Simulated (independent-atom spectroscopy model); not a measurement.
Simulated ion backscattering from a thin film (Rutherford cross sections with L'Ecuyer screening, mean atomic weights, no energy loss or resonances); ideal resolution, and atoms about as light as the ion give no peak. Conditions: 2 MeV ⁴He ions, scattering angle 120°.

Q: Every element of the compound shows at least one peak. Which elements are present, and in what ratio?

```tsv
energy (keV)	relative intensity
927	8.8
1469	36.7
1612	39.5
1738	100.0
```

In this model the signal per atom, relative to the largest, is 0.0438 for the peak at 927, 0.262 for the peak at 1469, 0.493 for the peak at 1612, 1.00 for the peak at 1738.

A: K₇Rb₅Fe₄O₁₀. Assignments: 927 O, 1469 K, 1612 Fe, 1738 Rb. Intensity over signal per atom gives O 8.8/0.0438 ≈ 200, K 36.7/0.262 ≈ 140, Fe 39.5/0.493 ≈ 80, Rb 100.0/1.00 ≈ 100, in the ratio 10 : 7 : 4 : 5.
